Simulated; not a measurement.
SiS₂:
```xyz
6
Lattice="-2.8262 2.8262 4.3582 2.8262 -2.8262 4.3582 2.8262 2.8262 -4.3582" Properties=species:S:1:pos:R:3 pbc="T T T"
Si     0.0000     2.8262     2.1791
Si     0.0000     0.0000     0.0000
S      1.4131     1.2074    -1.0896
S      1.2074     4.2393     1.0896
S      1.4131     1.6187     3.2687
S      1.6187    -1.4131     5.4478
```

Relaxed with PBE. Special points in fractions of this cell's reciprocal vectors: Γ (0.000, 0.000, 0.000); X (0.000, 0.000, 0.500); P (0.250, 0.250, 0.250); N (0.000, 0.500, 0.000); M (0.500, 0.500, -0.500); S (0.355, 0.645, -0.355); S0 (-0.355, 0.355, 0.355); R (-0.210, 0.210, 0.500); G (0.500, 0.500, -0.210).

Problem. List the band energies nearest the valence-band maximum at these points for the unnamed program at the PBE level (PAW).

Solution. In eV from the valence-band maximum; about four levels below and three above (degenerate sets whole), none deeper than 8.9 eV; points with the same levels are listed once.

```json
[
 {"k": "Γ", "below": "-1.26 -1.26 -0.51 -0.51 -0.16", "above": "3.29 3.98 4.44"},
 {"k": "X", "below": "-0.70 -0.70 -0.22 -0.22", "above": "3.71 3.71 4.72 4.72"},
 {"k": "P", "below": "-0.53 -0.53 -0.46 -0.46", "above": "3.77 3.77 4.51 4.51"},
 {"k": "N", "below": "-0.96 -0.88 -0.29 -0.22", "above": "3.68 4.27 4.56"},
 {"k": "M", "below": "-1.80 -1.80 -0.13 -0.13", "above": "3.50 3.50 3.73 3.73"},
 {"k": "S", "below": "-1.55 -0.77 -0.43 0.00", "above": "3.30 3.89 3.90"},
 {"k": "R", "below": "-0.87 -0.87 -0.20 -0.20", "above": "3.65 3.65 4.73 4.73"}
]
```

Space group I-42d. The first step of the workflow began from a Materials Project structure, measured or hypothetical; the Crystallography Open Database files this formula in space group No. 122, but the cells were not matched. Its standing as an ambient phase is unchecked. The cell was relaxed with PBE under the symmetry of its start; whether a distortion lowers the energy is not shown.

Potentials: the later of the program's two PAW sets.
